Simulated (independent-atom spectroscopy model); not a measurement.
# Electron-excited X-ray lines of NaLiGa₂Si₄O₁₂

Material: NaLiGa₂Si₄O₁₂, density 3.679 g/cm³ (from a DFT-relaxed cell). Calculated thin-foil intensities (RBEB ionisation, xraylib yields and rates) for an ideal detector. Only a fixed set of main lines is modelled (Kα, Kβ; from Sc Lℓ, Lη, Lα, Lβ1-4,6,15, Lγ1-3; from Gd Mα and Mβ, which are rough), and Siegbahn partners within 80 eV are merged at their weighted mean. Lines under 0.5 % are left out.

Conditions: 300 keV beam, spectrum up to 10 keV.

Peaks as energy (keV) (assignment, relative intensity): 0.525 (O Kα1,2, 100.0), 0.957 (Ga Lℓ, 1.6), 0.984 (Ga Lη, 0.68), 1.041 (Na Kα1,2, 11.6), 1.098 (Ga Lα1,2, 31.4), 1.125 (Ga Lβ1, 14.3), 1.193 (Ga Lβ3,4, 1.8), 1.740 (Si Kα1,2, 56.7), 1.836 (Si Kβ1,3, 1.6), 9.243 (Ga Kα1,2, 30.9).

Question: How do the shares of the listed intensity compare with the atomic fractions?

Answer: O: 39.9 % of the intensity, 60.0 % of the atoms; Ga: 32.2 % of the intensity, 10.0 % of the atoms; Si: 23.3 % of the intensity, 20.0 % of the atoms; Na: 4.6 % of the intensity, 5.0 % of the atoms. Ionisation cross sections and fluorescence yields differ from line to line. No peak is listed for Li (not excited, outside the range or under the cut).
